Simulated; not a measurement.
Ga3Mo (I4/mmm), relaxed and computed with several functionals (plane waves, PAW).

```csv
functional,a (Å),c (Å),V (Å³/atom),ΔH_f (eV/atom),B₀ by P(V) fit (GPa)
r²SCAN,3.753,8.495,14.96,-0.06,147
PBE,3.797,8.557,15.42,-0.04,130
PBEsol,3.744,8.442,14.79,-0.10,147
```

Constructed cells (a structure type filled with these elements, in neither database checked): Ga3Mo, I4/mmm (Ga on 2b, Ga on 4d, Mo on 2a). All cells were relaxed under the symmetry of their starts (and spin orders); stability against distortions was not tested throughout. Named crystals with no word on spin ran without spin polarisation. Scalar-relativistic: spin–orbit coupling is off unless named, which matters more the heavier the elements.

Potentials: the earlier of the program's two PAW sets. The files were generated under PBE; for other functionals the program regenerates the frozen cores, and for LDA and PBEsol the local potential too.

The program is a plane-wave DFT code.

Formation energies count from the lowest solids of the elements computed at the same level, not from gases.
